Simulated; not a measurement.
Input and command of a calculation (plane waves; scalar-relativistic PAW potentials unless the input names others):

```yaml
crystal:
  lattice:
    - [5.7205997089, 0.0, 0.0]
    - [0.0, 5.7205997089, 0.0]
    - [0.0, 0.0, 5.7205997089]
  atoms:
    - { symbol: Na, position: [0.0, 0.0, 0.0] }
    - { symbol: Sr, position: [0.0, 0.5, 0.5] }
    - { symbol: Sr, position: [0.5, 0.0, 0.5] }
    - { symbol: Sr, position: [0.5, 0.5, 0.0] }
basis:
  ecutwfc: 420
kpoints:
  mp_grid: { grid: [3, 3, 3] }
hamiltonian:
  xc: pbe
scf:
  occupations: { method: gaussian, width: 0.1 }
output:
  forces: true
  eigenvalues: true
  stress: true
relax:
  adjacent_minimum: "off"
  f_tol: 0.01
  max_steps: 80
  cell: { stress_tol: 0.05 }
```

```bash
dft run input.yaml --threads 1 --pin off --max-ram 2560MiB --backend cpu --events-out ev --progress --plain --runs-dir out
```

Abridged log:
```
Basis set: ecut = 420 eV, 3743 PW (Γ), exchange–correlation on 80×80×80 points (8 copies of the dense FFT grid, shifted against one another)
Bands: 24, of which v1, the nominal top of the filled ones, is band 20 counted from 1 (19 counted from 0)
Symmetry: 48 space group operations
k-points: 4 of 27
SCF iter   1: F=—  HF=-12118.979414 eV  |F-HF|=—  |Δ(HF+E_count)|=         —  Δρ=8.37e-4  dr2=1.09e-3  ethr=1.77e-3  ⟨swp⟩=10.0  Hψ=546  notcnv=0
SCF iter   2: F=—  HF=-12118.980435 eV  |F-HF|=—  |Δ(HF+E_count)|=   1.02e-3  Δρ=4.74e-4  dr2=3.97e-4  ethr=2.80e-6  ⟨swp⟩=3.5  Hψ=262  notcnv=0
SCF iter   3: F=—  HF=-12118.980793 eV  |F-HF|=—  |Δ(HF+E_count)|=   3.58e-4  Δρ=1.56e-4  dr2=5.12e-5  ethr=1.02e-6  ⟨swp⟩=3.0  Hψ=175  notcnv=0
SCF iter   4: F=—  HF=-12118.980729 eV  |F-HF|=—  |Δ(HF+E_count)|=   6.36e-5  Δρ=6.17e-5  dr2=9.21e-6  ethr=1.31e-7  ⟨swp⟩=2.0  Hψ=174  notcnv=0
SCF iter   5: F=—  HF=-12118.980729 eV  |F-HF|=—  |Δ(HF+E_count)|=   2.40e-7  Δρ=2.40e-5  dr2=2.16e-6  ethr=2.36e-8  ⟨swp⟩=2.0  Hψ=106  notcnv=0
SCF iter   6: F=—  HF=-12118.980728 eV  |F-HF|=—  |Δ(HF+E_count)|=   7.52e-7  Δρ=6.97e-6  dr2=2.45e-7  ethr=5.54e-9  ⟨swp⟩=2.0  Hψ=174  notcnv=0
SCF iter   7: F=-12118.980728 eV  HF=-12118.980728 eV  |F-HF|=4.77e-9  |Δ(HF+E_count)|=   8.72e-8  Δρ=1.98e-6  dr2=1.15e-8  ethr=2.56e-10  ⟨swp⟩=8.8  Hψ=462  notcnv=0
SCF 1 converged in 7 iterations: F = -12118.980728 eV  dr2 = 1.15e-8
relax step   1: F+E_penalty+E_count = -12118.98072824 eV  Δ(F+E_penalty+E_count) = +0.000e0 eV  max|allowed force component| = 1.440e-29 eV/Å  Δτ_max = 0.0000 Å  P = +1.031 GPa  Ω = 187.208 Å³  (7 SCF iters, dr2 threshold 1.00e-7 eV, accepted)
Crystal: 4 atoms, lattice volume = 193.210 Å³
Basis set: ecut = 420 eV, 3791 PW (Γ), exchange–correlation on 80×80×80 points (8 copies of the dense FFT grid, shifted against one another)
Initial density: handed on by an earlier stage of this run
Initial wavefunctions: those handed on with the density
SCF iter   1: F=—  HF=-12119.010812 eV  |F-HF|=—  |Δ(HF+E_count)|=         —  Δρ=2.93e-4  dr2=2.85e-4  ethr=6.63e-7  ⟨swp⟩=3.0  Hψ=685  notcnv=0
   ...
SCF iter   5: F=-12119.027166 eV  HF=-12119.027166 eV  |F-HF|=7.00e-10  |Δ(HF+E_count)|=   2.58e-9  Δρ=6.20e-7  dr2=2.26e-9  ethr=1.65e-11  ⟨swp⟩=4.5  Hψ=327  notcnv=0
SCF 4 converged in 5 iterations: F = -12119.027166 eV  dr2 = 2.26e-9
relax step   4: F+E_penalty+E_count = -12119.02716608 eV  Δ(F+E_penalty+E_count) = -1.308e-4 eV  max|allowed force component| = 3.790e-29 eV/Å  Δτ_max = 0.0000 Å  P = +0.003 GPa  Ω = 202.559 Å³  energy of the carried Pulay correction = -2.041e-4 eV  (5 SCF iters, dr2 threshold 6.45e-9 eV, accepted)
Initial wavefunctions: pseudopotential atomic-orbital guess (no wavefunctions were taken with the density)
SCF iter   1: F=—  HF=-12119.026469 eV  |F-HF|=—  |Δ(HF+E_count)|=         —  Δρ=2.19e-4  dr2=3.07e-6  ethr=7.99e-7  ⟨swp⟩=4.0  Hψ=835  notcnv=0
SCF iter   2: F=—  HF=-12119.027155 eV  |F-HF|=—  |Δ(HF+E_count)|=   6.85e-4  Δρ=1.10e-4  dr2=6.29e-7  ethr=7.88e-9  ⟨swp⟩=2.5  Hψ=178  notcnv=0
SCF iter   3: F=—  HF=-12119.027391 eV  |F-HF|=—  |Δ(HF+E_count)|=   2.37e-4  Δρ=8.69e-6  dr2=5.30e-8  ethr=1.61e-9  ⟨swp⟩=2.2  Hψ=177  notcnv=0
SCF iter   4: F=—  HF=-12119.027393 eV  |F-HF|=—  |Δ(HF+E_count)|=   1.32e-6  Δρ=2.43e-6  dr2=3.01e-8  ethr=1.36e-10  ⟨swp⟩=2.0  Hψ=159  notcnv=0
SCF iter   5: F=—  HF=-12119.027393 eV  |F-HF|=—  |Δ(HF+E_count)|=   5.71e-8  Δρ=5.22e-7  dr2=7.91e-10  ethr=7.73e-11  ⟨swp⟩=2.0  Hψ=111  notcnv=0
SCF iter   6: F=—  HF=-12119.027393 eV  |F-HF|=—  |Δ(HF+E_count)|=  7.59e-10  Δρ=1.30e-7  dr2=1.06e-10  ethr=2.03e-12  ⟨swp⟩=2.0  Hψ=112  notcnv=0
SCF iter   7: F=-12119.027393 eV  HF=-12119.027393 eV  |F-HF|=3.64e-12  |Δ(HF+E_count)|=  3.64e-11  Δρ=5.08e-8  dr2=4.55e-12  ethr=1.00e-12  ⟨swp⟩=5.2  Hψ=349  notcnv=0
SCF 5 converged in 7 iterations: F = -12119.027393 eV  dr2 = 4.55e-12
SCF converged after 7 iterations
Free energy (F): -12119.027393 eV
Harris-Foulkes:  -12119.027393 eV  (|F-HF|=3.64e-12)
Internal energy: -12118.998015 eV  (E = F + TS)
E sigma→0 (E₀):  -12119.012704 eV
Entropy (-TS):   -0.029378 eV (-7.344 meV/atom)
Fermi energy:    4.418469 eV
--- Forces (eV/Å), atoms counted from 1 ---
  atom   1  Na     0.00000000     0.00000000     0.00000000
  atom   2  Sr     0.00000000     0.00000000     0.00000000
  atom   3  Sr     0.00000000     0.00000000     0.00000000
  atom   4  Sr     0.00000000     0.00000000     0.00000000
--- Stress (GPa, compression-positive) ---
        0.003880       0.000000       0.000000
        0.000000       0.003880       0.000000
        0.000000       0.000000       0.003880
  P = ⅓ Tr σ = 0.0039 GPa (0.039 kbar)
--- Relaxed structure (4 steps of the walk, 4 accepted, 1 SCFs on fresh bases) ---
  F+E_penalty+E_count = -12119.02739281 eV   max|allowed force component| = 4.707e-29 eV/Å   (the final SCF, on the basis selected at the relaxed cell)
  cell:  # Å, volume = 202.5588 Å³
    - [5.87286948, 0.0, 0.0]
    - [0.0, 5.87286948, 0.0]
    - [0.0, 0.0, 5.87286948]
  atoms:
    - { symbol: Na, position: [0.0, 0.0, 0.0] }
    - { symbol: Sr, position: [0.0, 0.49999999, 0.49999999] }
    - { symbol: Sr, position: [0.49999999, 0.0, 0.49999999] }
    - { symbol: Sr, position: [0.49999999, 0.49999999, 0.0] }
```

Apart from outputs and empty bands, the input differs from a reference run on usual settings in kpoints.mp_grid.grid: [8, 8, 8] → [3, 3, 3]. The reference, at the same start, ended its own course with a relaxed volume of 50.97 Å³/atom, pressure 0.00 GPa, largest force 0.000 eV/Å, no gap on the mesh. This run converged in 29 SCF iterations over all its steps (reference: 30) with an energy at zero smearing 20.77 meV/atom below the reference's, a relaxed volume of 50.64 Å³/atom, pressure 0.00 GPa, largest force 0.000 eV/Å, no gap on the mesh. Its k mesh is looser than usual, and the result moved.

It took 8.6 s on 1 thread of Intel(R) Xeon(R) Platinum 8175M CPU @ 2.50GHz (Skylake/Cascade Lake), with other jobs on the host, peak memory 0.4 GiB.